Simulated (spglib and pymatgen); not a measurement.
# CdH₂O₂: a form to analyse

```cif
data_H2CdO2
_chemical_formula_sum 'Cd1 H2 O2'
_space_group_name_H-M_alt 'P-3m1'
_space_group_IT_number 164
_space_group_name_Hall '-P 3 2"'
_cell_length_a 3.51553
_cell_length_b 3.51553
_cell_length_c 4.64298
_cell_angle_alpha 90.000
_cell_angle_beta 90.000
_cell_angle_gamma 120.000
loop_
_atom_site_label
_atom_site_type_symbol
_atom_site_symmetry_multiplicity
_atom_site_Wyckoff_symbol
_atom_site_fract_x
_atom_site_fract_y
_atom_site_fract_z
_atom_site_occupancy
Cd1 Cd 1 a 0.00000 0.00000 0.00000 1
H1 H 2 d 0.33333 0.66667 0.44904 1
O1 O 2 d 0.33333 0.66667 0.24063 1
```

### Question
List the strongest reflections for Cu Kα radiation (λ = 1.54184 Å).

### Answer
Simulated powder pattern, Cu Kα, λ = 1.54184 Å (kinematic, ideal powder, no thermal factors, no anomalous dispersion; the 30 strongest lines at most, above 1 %, up to 2θ = 90°):

| 2θ (°) | d (Å) | I/Imax (%) | hkl |
|---|---|---|---|
| 19.12 | 4.643 | 70 | (0001) |
| 29.34 | 3.045 | 53 | (1 0 -1 0) |
| 35.25 | 2.546 | 100 | (0 1 -1 1)+(1 0 -1 1) |
| 38.79 | 2.321 | 6.5 | (0002) |
| 49.37 | 1.846 | 43 | (0 1 -1 2)+(1 0 -1 2) |
| 52.03 | 1.758 | 24 | (1 1 -2 0) |
| 55.93 | 1.644 | 23 | (1 1 -2 1) |
| 59.75 | 1.548 | 2.8 | (0003) |
| 60.85 | 1.522 | 6.8 | (2 0 -2 0) |
| 64.41 | 1.447 | 16 | (2 0 -2 1)+(0 2 -2 1) |
| 66.75 | 1.401 | 8.4 | (1 1 -2 2) |
| 67.94 | 1.380 | 14 | (1 0 -1 3)+(0 1 -1 3) |
| 74.54 | 1.273 | 12 | (2 0 -2 2)+(0 2 -2 2) |
| 83.16 | 1.162 | 6.6 | (1 1 -2 3) |
| 83.24 | 1.161 | 1.7 | (0004) |
| 84.13 | 1.151 | 5.6 | (2 1 -3 0) |
| 87.29 | 1.117 | 13 | (1 2 -3 1)+(2 1 -3 1) |

Coordinates from mp-625548 of the Materials Project (computed, not measured). (spglib and pymatgen; tolerance 0.01 Å.)
